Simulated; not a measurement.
GaN (rock salt, space group No. 225) at seven volumes, LDA (plane waves, PAW), scaled uniformly. One row is withheld.

```json
[
 {"V (Å³/atom)": "8.314", "P (GPa)": "?"},
 {"V (Å³/atom)": "8.588", "P (GPa)": "17.79"},
 {"V (Å³/atom)": "8.862", "P (GPa)": "8.16"},
 {"V (Å³/atom)": "9.136", "P (GPa)": "0.00"},
 {"V (Å³/atom)": "9.411", "P (GPa)": "-6.90"},
 {"V (Å³/atom)": "9.685", "P (GPa)": "-12.71"},
 {"V (Å³/atom)": "9.959", "P (GPa)": "-17.62"}
]
```

Fit the shown pressures and predict the withheld one.

P = (3/2)B₀(x^(7/2) − x^(5/2))[1 + (3/4)(B′ − 4)(x − 1)] with x = (V₀/V)^(2/3). Least squares on the six rows gives V₀ = 9.136 Å³/atom, B₀ = 249 GPa, B′ = 4.62. At V = 8.314, x = 1.0649 and P = 29.21 GPa. The run itself gave 29.17 GPa.

Space group Fm-3m (rock salt). This is a known high-pressure phase of the composition, computed here at zero pressure and temperature. The cell was relaxed with LDA under the symmetry of its start; phonons on a q-mesh show no instability.

Potentials: the earlier of the program's two PAW sets. The files were generated under PBE; for other functionals the program regenerates the frozen cores, and for LDA and PBEsol the local potential too.
